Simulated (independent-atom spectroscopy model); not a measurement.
Calculated: angle-resolved photoelectron peak ratio of a uniform film on a substrate, with effective attenuation lengths from TPP-2M inelastic mean free paths (nominal band gaps) corrected for elastic scattering by the single-scattering albedo, Dirac-Hartree-Slater cross sections, magic-angle geometry in the dipole approximation. Angles are from the surface normal. Film In₂O₃ (6.89 g/cm³) on Si (2.33 g/cm³), photon energy 1253.6 eV, peaks In 3d5/2 (film) and Si 2s (substrate).

Attenuation lengths: 1.26 nm for the film peak in the film, 1.62 nm for the substrate peak in the film and 2.33 nm in the substrate.

Q: The model is R = R∞·[1 − exp(−d/(L_f cos θ))]/exp(−d/(L_s cos θ)), with L_f and L_s the lengths of the film and substrate peaks in the film, and R∞ = 4.884 the ratio of the two bulk signals. How thick is the film?

```
emission angle (°)  film/substrate ratio
                 0                  42.2
                10                  43.8
                20                  49.2
                30                  60.8
                40                  86.0
                45                   110
                50                   152
                55                   231
```

A: d = 3.6 nm. At normal emission 1 − exp(−d/L_f) = 0.943 and exp(−d/L_s) = 0.109, which gives R ≈ 42.2.
